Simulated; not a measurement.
AlN (rock salt), relaxed with PBEsol (plane waves, PAW): a = b = c = 4.045 Å, α = β = γ = 90.00°.

```
Quantity                         Result
-------------------------------  ------
gap (eV)                           4.55
ΔH_f (eV/atom)                    -1.36
B₀ by P(V) fit (GPa)                263
K_Hill (GPa)                        263
G_Hill (GPa)                        228
electron conductivity mass (mₑ)    0.39
Θ_D (K)                            1210
```

Q: The same phase is relaxed and computed with r²SCAN in the same code. What are the cell and these values now?

A: a = b = c = 4.0377 Å, α = β = γ = 90.00°.

- gap (eV) = 5.52
- ΔH_f (eV/atom) = -1.46
- B₀ by P(V) fit (GPa) = 276
- K_Hill (GPa) = 276
- G_Hill (GPa) = 240
- electron conductivity mass (mₑ) = 0.39
- Θ_D (K) = 1230

Not the usual ambient phase: AlN, rock salt. All cells were relaxed under the symmetry of their starts (and spin orders); stability against distortions was not tested throughout.

Potentials: the later of the program's two PAW sets.

The program is a plane-wave DFT code.

Formation energies count from the lowest solids of the elements computed at the same level, not from gases.
